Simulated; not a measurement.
A starting guess for Lu:

```yaml
crystal:
  lattice:
    - [3.51000, 0.00000, 0.00000]
    - [-1.75500, 3.03975, 0.00000]
    - [0.00000, 0.00000, 5.56335]
  atoms:
    - { symbol: Lu, position: [0.33333, 0.66667, 0.75000] }
    - { symbol: Lu, position: [0.66667, 0.33333, 0.25000] }
```

**Question.** What pressure does DFT-PBEsol with PAW potentials find here?

**Answer.** -3.4 GPa.

**Question.** Cell and atoms are relaxed under the start's symmetry. What changes?

**Answer.** The volume shrinks by 7.6 % and the energy changes by -27 meV/atom; space group P6_3/mmc. Structure at the end of this first relaxation, on a coarse k-mesh:
```yaml
crystal:
  lattice:
    - [3.44119, 0.00000, 0.00000]
    - [-1.72060, 2.98016, 0.00000]
    - [0.00000, 0.00000, 5.35102]
  atoms:
    - { symbol: Lu, position: [0.33333, 0.66667, 0.75000] }
    - { symbol: Lu, position: [0.66667, 0.33333, 0.25000] }
```

The cell was relaxed with PBEsol under the symmetry of its start. Spin–orbit coupling is left out wherever it is not named.

Potentials: the later of the program's two PAW sets.
